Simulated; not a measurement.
SiO2:
Space group Ama2 (No. 40); a = 8.2951 Å, b = 8.7914 Å, c = 4.9777 Å, α = β = γ = 90.00°

```tsv
atom	site	symmetry	x	y	z
Si	8c	1	0.0627	0.3355	0.0045
O	4a	..2	0.0000	0.0000	0.6032
O	8c	1	0.0418	0.2159	0.2473
O	4b	m..	0.7500	0.1571	0.4202
```
(The calculation used a cell of 12 atoms; values per cell refer to that cell.)

Relaxed at zero pressure with r²SCAN in a plane-wave PAW code.

The volume is lowered by 6 % and shape and atoms relax at that volume. What pressure results, and how do the axes share the change?

1.7 GPa; a -1.6 %, b -1.7 %, c -2.8 %; the energy rises by 5 meV/atom.

The gap sampled on the k-mesh is 6.41 eV before. And after?

6.60 eV.

Give the new structure.


Space group Ama2 (No. 40); a = 8.165 Å, b = 8.641 Å, c = 4.836 Å, α = β = γ = 90.00°

| atom | site | symmetry | x | y | z |
|---|---|---|---|---|---|
| Si | 8c | 1 | 0.0630 | 0.3367 | 0.0046 |
| O | 4a | ..2 | 0.0000 | 0.0000 | 0.6266 |
| O | 8c | 1 | 0.0509 | 0.2084 | 0.2450 |
| O | 4b | m.. | 0.7500 | 0.1519 | 0.4014 |

The phase is kept; no other phase was compared at this pressure.

The first step of the workflow began from a Materials Project structure, measured or hypothetical; the Crystallography Open Database copy checked does not list it. It is not the phase usual at ambient conditions (space group No. 92, 152, 154). Symmetry was held in the r²SCAN relaxation; whether a distortion lowers the energy is not shown.

Potentials: the later of the program's two PAW sets.
